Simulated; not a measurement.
Ti3Cl2N2:
```yaml
crystal:
  lattice:
    - [3.18762, 0.00000, 0.00000]
    - [-1.59381, 2.76056, 0.00000]
    - [0.00000, 0.00000, 42.00000]
  atoms:
    - { symbol: Cl, position: [0.00000, 0.00000, 0.40735] }
    - { symbol: Ti, position: [0.33333, 0.66667, 0.44854] }
    - { symbol: N, position: [0.66667, 0.33333, 0.47035] }
    - { symbol: Ti, position: [0.00000, 0.00000, 0.50000] }
    - { symbol: N, position: [0.33333, 0.66667, 0.52965] }
    - { symbol: Ti, position: [0.66667, 0.33333, 0.55146] }
    - { symbol: Cl, position: [0.00000, 0.00000, 0.59265] }
```
The layer is periodic in x and y and isolated along z.

In-plane strain on the PBE-relaxed layer, atoms relaxed; PBE (plane waves, PAW). Strained cells keep their symmetry and size, so buckling under compression is not allowed; words on stability below refer to the unstrained layer.

```json
[
 {"strain x / y (%)": "-4 / -4", "ΔE (meV/atom)": "25.1", "tension xx (N/m)": "-9.08", "tension yy (N/m)": "-9.08", "thickness (Å)": "8.12", "work function (eV)": "4.01"},
 {"strain x / y (%)": "-2 / -2", "ΔE (meV/atom)": "7.5", "tension xx (N/m)": "-3.10", "tension yy (N/m)": "-3.10", "thickness (Å)": "7.97", "work function (eV)": "4.10"},
 {"strain x / y (%)": "-1 / 0", "ΔE (meV/atom)": "(withheld)", "tension xx (N/m)": "(withheld)", "tension yy (N/m)": "(withheld)", "thickness (Å)": "(withheld)", "work function (eV)": "(withheld)"},
 {"strain x / y (%)": "0 / 0", "ΔE (meV/atom)": "0.0", "tension xx (N/m)": "0.00", "tension yy (N/m)": "0.00", "thickness (Å)": "7.78", "work function (eV)": "4.24"},
 {"strain x / y (%)": "1 / 0", "ΔE (meV/atom)": "(withheld)", "tension xx (N/m)": "(withheld)", "tension yy (N/m)": "(withheld)", "thickness (Å)": "(withheld)", "work function (eV)": "(withheld)"},
 {"strain x / y (%)": "2 / 2", "ΔE (meV/atom)": "9.9", "tension xx (N/m)": "6.17", "tension yy (N/m)": "6.17", "thickness (Å)": "7.67", "work function (eV)": "4.36"},
 {"strain x / y (%)": "4 / 4", "ΔE (meV/atom)": "39.1", "tension xx (N/m)": "11.74", "tension yy (N/m)": "11.74", "thickness (Å)": "7.57", "work function (eV)": "4.47"}
]
```

Question: What belongs in the gaps?

Answer: 
- 1 / 0, ΔE (meV/atom): 0.9
- 1 / 0, tension xx (N/m): 2.36
- 1 / 0, tension yy (N/m): 0.77
- 1 / 0, thickness (Å): 7.75
- 1 / 0, work function (eV): 4.27
- -1 / 0, ΔE (meV/atom): 1.0
- -1 / 0, tension xx (N/m): -2.54
- -1 / 0, tension yy (N/m): -0.68
- -1 / 0, thickness (Å): 7.81
- -1 / 0, work function (eV): 4.21

Space group P-3m1 (M3X2T2 MXene-type). The layer was typed in or built on a layer type; whether it exists free-standing was not checked. The PBE relaxation kept the symmetry of its start; its stability against distortions is not shown here. No spin polarisation was allowed.

Potentials: the later of the program's two PAW sets.
